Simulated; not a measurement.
Crystals of one structure type (zinc blende), relaxed and computed with DFT-PBEsol with PAW potentials.

| crystal | a (Å) | gap (eV) | Θ_D (K) | K_Hill (GPa) | B₀ by P(V) fit (GPa) | electron conductivity mass (mₑ) |
|---|---|---|---|---|---|---|
| ZnS | 5.357 | 2.09 | 357 | 78.9 | 78.9 | 0.17 |
| BeTe | 5.604 | 1.84 | 332 | 60.4 | 60.3 | 0.34 |
| MgTe | 6.439 | 2.35 | 183 | 36.2 | 36.2 | 0.16 |
| ZnTe | 6.066 | 1.24 | 225 | 50.4 | 50.3 | 0.083 |
| CdTe | 6.489 | 0.65 | 161 | 41.4 | 41.4 | 0.055 |

All cells were relaxed under the symmetry of their starts (and spin orders); stability against distortions was not tested throughout. Scalar-relativistic: spin–orbit coupling is off unless named, which matters more the heavier the elements.

Potentials: the later of the program's two PAW sets.
